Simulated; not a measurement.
CsCl (CsCl type, space group No. 221) at seven volumes, plane-wave PAW PBEsol, scaled uniformly. One row is withheld.

| V (Å³/atom) | P (GPa) | gap on the k-mesh (eV) |
|---|---|---|
| 30.645 | 2.23 | 5.07 |
| 31.655 | 1.34 | 5.13 |
| 32.666 | 0.60 | 5.18 |
| 33.676 | -0.01 | 5.23 |
| 34.686 | ? | ? |
| 35.697 | -0.93 | 4.98 |
| 36.707 | -1.27 | 4.86 |

Q: Fit the shown pressures and predict the withheld one.

A: P = (3/2)B₀(x^(7/2) − x^(5/2))[1 + (3/4)(B′ − 4)(x − 1)] with x = (V₀/V)^(2/3). Least squares on the six rows gives V₀ = 33.659 Å³/atom, B₀ = 18.5 GPa, B′ = 5.36. At V = 34.686, x = 0.9802 and P = -0.51 GPa. The run itself gave -0.51 GPa.

Q: Do the same for the gap.

A: A parabola in y = ln(V/V₀) gives E_g = 5.18 + (-1.3)y + (-29)y² eV; at y = 0.0301 that is 5.12 eV. The run gave 5.10 eV. The close match is partly luck: the gap rises up to V₀ and then falls more steeply, a kink that suggests a change of band edge. The 7×7×7 Γ-centred mesh has no points at X, M or R, so a band edge there would be missed: the true gap can be smaller, and the kink can lie at another volume. The parabola smooths it over, giving 5.18 eV near V₀ where the run has 5.23 eV.

Space group Pm-3m (CsCl type). Symmetry was held in the PBEsol relaxation. Spin–orbit coupling is left out wherever it is not named.

Potentials: the later of the program's two PAW sets.
